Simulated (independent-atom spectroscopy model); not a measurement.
## Ca₄Al₆WO₁₆: electron backscattering and penetration

Material: Ca₄Al₆WO₁₆, density 2.989 g/cm³ (from a DFT-relaxed cell). Monte Carlo simulation with 6000 electron tracks, free-atom Dirac elastic cross sections and the Joy-Luo stopping power; no straggling, secondaries or channelling.

Beam tilt 0° from the normal.

```
beam (keV)  backscatter coefficient  mean exit energy / beam energy  depth holding 99 % of tracks (nm)  median deposition depth (nm)  radius holding 90 % of exits (nm)
         7                     0.23                            0.66                                520                           180                                290
        10                     0.22                            0.65                                930                           320                                530
        25                     0.22                            0.67                               4400                          1500                               2500
```

Run: 1.2 s of CPU time on 1 thread of Intel(R) Xeon(R) Processor @ 2.60GHz (shared host), peak memory 0.87 GiB.
